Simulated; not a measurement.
# Au2Ir as a free-standing sheet: computed properties

Au$_{2}$Ir:
```xyz
3
Lattice="4.5709 0.0000 0.0000 -2.2855 3.9585 0.0000 0.0000 0.0000 26.0000" Properties=species:S:1:pos:R:3 pbc="T T F"
Au     0.0000     2.6390    13.0000
Au     2.2855     1.3195    13.0000
Ir     0.0000     0.0000    13.0000
```
Free-standing layer in the xy plane with vacuum along z and no interaction between images.

Method: the unnamed program at the r²SCAN+D4 level (PAW). Lattice and atoms are relaxed at this level; other levels are named.

**Structure**

| Property | Value |
|---|---|
| In-plane lattice | a = 4.571 Å |
| Distance between the outermost nuclei | 0.00 Å |

**Electronic structure**

| Item | Result |
|---|---|
| Electronic character | metallic |
| Work function | 6.07 eV |

Space group P6/mmm. The layer was typed in or built on a layer type; whether it exists free-standing was not checked. It is flat by the symmetry kept. Symmetry was held in the r²SCAN+D4 relaxation; whether a distortion lowers the energy is not shown. No spin polarisation was allowed. The pairwise dispersion correction was not fitted to metals. Scalar-relativistic: spin–orbit coupling is off unless named, which matters more the heavier the elements.

Potentials: the later of the program's two PAW sets.
